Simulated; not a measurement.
Given:

InPd3N:
```
InPd3N
1.0
    4.17948     0.00000     0.00000
    0.00000     4.17948     0.00000
    0.00000     0.00000     4.17948
In Pd N
1 3 1
Cartesian
  0.00000   0.00000   0.00000
  0.00000   2.08974   2.08974
  2.08974   0.00000   2.08974
  2.08974   2.08974   0.00000
  2.08974   2.08974   2.08974
```

This is the r²SCAN-relaxed structure.

**Question.** All from r²SCAN (plane waves, PAW), unless another level is named. Predict the electronic character.

**Answer.** metallic (no gap).

**Question.** And the formation energy from the elements (no fitted shifts)?

**Answer.** -0.029 eV/atom.

**Question.** What about the density of states at the Fermi level?

**Answer.** 0.27 states/eV per atom (mean over ±0.08 eV).

**Question.** Give the gap with spin–orbit coupling.

**Answer.** none (metallic).

Space group Pm-3m (anti-perovskite). The start of the workflow was typed in or built on a structure type; neither database checked (COD, Materials Project) lists it. Its standing as an ambient phase is unchecked. The r²SCAN relaxation kept the symmetry of its start; its stability against distortions is not shown here. No spin polarisation was allowed. The references are the lowest solids computed at this level, not always the standard phases (solids in place of the gases). Scalar-relativistic: spin–orbit coupling is off unless named, which matters more the heavier the elements.

Potentials: the earlier of the program's two PAW sets. The files were generated under PBE; for other functionals the program regenerates the frozen cores, and for LDA and PBEsol the local potential too.
